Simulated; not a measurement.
ZnS in space group P4_2/mnm (No. 136; Zn on 4g, S on 4f) at seven volumes, the unnamed program at the PBE level (PAW), shape and atoms relaxed at each. One row is withheld.

```tsv
V (Å³/atom)	P (GPa)	gap on the k-mesh (eV)
19.308	7.19	2.53
19.945	?	?
20.581	2.05	2.29
21.218	0.00	2.17
21.854	-1.77	2.04
22.491	-3.26	1.91
23.127	-4.55	1.79
```

Question: Fit the shown pressures and predict the withheld one.

Answer: Third-order Birch–Murnaghan: P = (3/2)B₀(x^(7/2) − x^(5/2))[1 + (3/4)(B′ − 4)(x − 1)] with x = (V₀/V)^(2/3). Least squares on the six rows gives V₀ = 21.217 Å³/atom, B₀ = 62.96 GPa, B′ = 4.07. At V = 19.945, x = 1.0421 and P = 4.41 GPa. The run itself gave 4.43 GPa.

Question: Do the same for the gap.

Answer: A parabola in y = ln(V/V₀) gives E_g = 2.17 + (-4.1)y + (-3)y² eV; at y = -0.0618 that is 2.41 eV. The run gave 2.41 eV.

The start of the workflow was typed in or built on a structure type; neither database checked (COD, Materials Project) lists it. It is not the phase usual at ambient conditions (space group No. 186, 216). The cell was relaxed with PBE under the symmetry of its start; whether a distortion lowers the energy is not shown. The volume moved by 18 % from the start of the relaxation.

Potentials: the earlier of the program's two PAW sets.
